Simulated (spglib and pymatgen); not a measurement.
Simulated powder pattern, Fe Kα, λ = 1.93735 Å (kinematic, ideal powder, no thermal factors, no anomalous dispersion; the 14 strongest lines at most, above 1 %, up to 2θ = 90°):

```json
[
 {"2θ (°)": "18.26", "I/Imax (%)": "100"},
 {"2θ (°)": "34.29", "I/Imax (%)": "57"},
 {"2θ (°)": "35.96", "I/Imax (%)": "6.7"},
 {"2θ (°)": "42.07", "I/Imax (%)": "90"},
 {"2θ (°)": "46.21", "I/Imax (%)": "22"},
 {"2θ (°)": "56.10", "I/Imax (%)": "19"},
 {"2θ (°)": "60.30", "I/Imax (%)": "30"},
 {"2θ (°)": "61.72", "I/Imax (%)": "28"},
 {"2θ (°)": "63.57", "I/Imax (%)": "23"},
 {"2θ (°)": "71.24", "I/Imax (%)": "7.1"},
 {"2θ (°)": "76.24", "I/Imax (%)": "15"},
 {"2θ (°)": "81.08", "I/Imax (%)": "7.3"},
 {"2θ (°)": "86.95", "I/Imax (%)": "5.6"},
 {"2θ (°)": "87.57", "I/Imax (%)": "6.5"}
]
```

### Question
To which candidate does the pattern belong?
(A) CdO, Fm-3m (No. 225), a = b = c = 4.7220 Å, α = β = γ = 90.00°
(B) CdS, F-43m (No. 216), a = b = c = 5.8859 Å, α = β = γ = 90.00°
(C) CsCl, Pm-3m (No. 221), a = b = c = 4.1437 Å, α = β = γ = 90.00°
(D) CdCl2, R-3m, hexagonal axes (No. 166), a = b = 3.8572 Å, c = 18.3172 Å, α = β = 90.00°, γ = 120.00°

### Answer
D, CdCl2, R-3m, hexagonal axes (No. 166), a = b = 3.8572 Å, c = 18.3172 Å, α = β = 90.00°, γ = 120.00°

Other candidates: CdO, DFT-relaxed, Materials Project mp-1132; CdS, DFT-relaxed, Materials Project mp-2469; CsCl, DFT-relaxed, Materials Project mp-22865.

Structure: Materials Project mp-22881, relaxed with DFT. By spglib and pymatgen, symprec 0.01 Å.
